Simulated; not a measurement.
K$_{2}$S:
```xyz
3
Lattice="0.0000 3.7032 3.7032 3.7032 0.0000 3.7032 3.7032 3.7032 0.0000" Properties=species:S:1:pos:R:3 pbc="T T T"
K      5.5547     5.5547     5.5547
K      1.8516     1.8516     1.8516
S      0.0000     0.0000     0.0000
```

Relaxed with r²SCAN.

Question: Decompose the optical modes at the zone centre into irreducible representations, and say which are infrared and Raman allowed.

Answer: Point group m-3m: Γ_opt = T1u + T2g. Infrared: T1u. Raman: T2g.

Question: Assign frequencies (DFPT, plane-wave PAW r²SCAN; without the LO–TO term).

Answer: T2g 127, T1u 169 cm⁻¹.

Space group Fm-3m (anti-fluorite). The r²SCAN relaxation kept the symmetry of its start; of distortions, only those at the zone centre were tested.

Potentials: the later of the program's two PAW sets.
